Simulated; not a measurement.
In the unnamed program at the PBE+D3(BJ) level (PAW), BN in the hexagonal phase (P6_3/mmc; B on 4f, N on 4f) relaxes to a = 2.506 Å, c = 13.766 Å. B has 3 nearest neighbours from 1.45 Å (trigonal planar); N has 3 nearest neighbours from 1.45 Å (trigonal planar). Against the elements it lies at -1.24 eV/atom, with no fitted shifts.

It is gapped at this level: 3.86 eV (indirect). The valence maximum lies on the K–Γ line, 5 % of the way from K and the conduction minimum at M (3 equivalent valleys). The screened hybrid HSE06 puts the gap at 5.11 eV. The electron mass is 0.25, 0.89, 3.1 mₑ (principal values). The hole mass is 0.62, 3.1, 5.3 mₑ (principal values).

An equation-of-state fit gives a bulk modulus of 25.7 GPa. Perturbation theory gives ε∞ = 4.65 (xx = yy), 2.49 (zz). Born charges are B +2.03, N -2.03 e. The phonon dispersion is unstable, down to 31i cm⁻¹. Without the LO–TO term the highest mode at Γ lies at 1355 cm⁻¹. Bader charges are B +2.22, N -2.22 e.

The cell is a constructed one: a structure type filled with these elements. Its sites differ from those of the usual phase in this space group: another stacking or structure type. Symmetry was held in the PBE+D3(BJ) relaxation; phonons on a q-mesh show weakly imaginary modes. The volume moved by 57 % from the start of the relaxation. The references are the lowest solids computed at this level, not always the standard phases (solids in place of the gases).

Potentials: the later of the program's two PAW sets.
